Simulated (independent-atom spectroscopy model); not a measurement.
**YbCuSb: X-ray fluorescence**

Material: YbCuSb, density 9.076 g/cm³ (from a DFT-relaxed cell). Calculated with the Sherman equation for a thick sample under monochromatic light: primary fluorescence only, ideal detector. Only a fixed set of main lines is modelled (Kα, Kβ; from Sc Lℓ, Lη, Lα, Lβ1-4,6,15, Lγ1-3; from Gd Mα and Mβ, which are rough), and Siegbahn partners within 80 eV are merged at their weighted mean. Lines under 1 keV or 0.3 % are left out.

Conditions: 8.048 keV photons, incidence 45°, take-off 45° from the surface.

| energy (keV) | assignment | relative intensity | depth (μm) |
| --- | --- | --- | --- |
| 1.522 | Yb Mα1,2 | 6.1 | 0.29 |
| 1.570 | Yb Mβ | 1.2 | 0.21 |
| 3.188 | Sb Lℓ | 2.9 | 0.68 |
| 3.437 | Sb Lη | 1.4 | 0.79 |
| 3.604 | Sb Lα1,2 | 100.0 | 0.87 |
| 3.844 | Sb Lβ1 | 59.8 | 0.99 |
| 3.915 | Sb Lβ3,4 | 23.9 | 1.0 |
| 3.980 | Sb Lβ6 | 0.94 | 1.1 |
| 4.101 | Sb Lβ2,15 | 16.2 | 1.1 |
| 4.349 | Sb Lγ1 | 7.5 | 0.97 |
| 4.600 | Sb Lγ2,3 | 4.6 | 0.97 |

The depth is the 1/e sampling depth of each line in this geometry.

Q: How do the shares of the listed intensity compare with the atomic fractions?

A: Sb: 96.7 % of the intensity, 33.3 % of the atoms; Yb: 3.3 % of the intensity, 33.3 % of the atoms. Excitation, fluorescence yield and absorption in the matrix differ from line to line. No peak is listed for Cu (not excited, outside the range or under the cut).
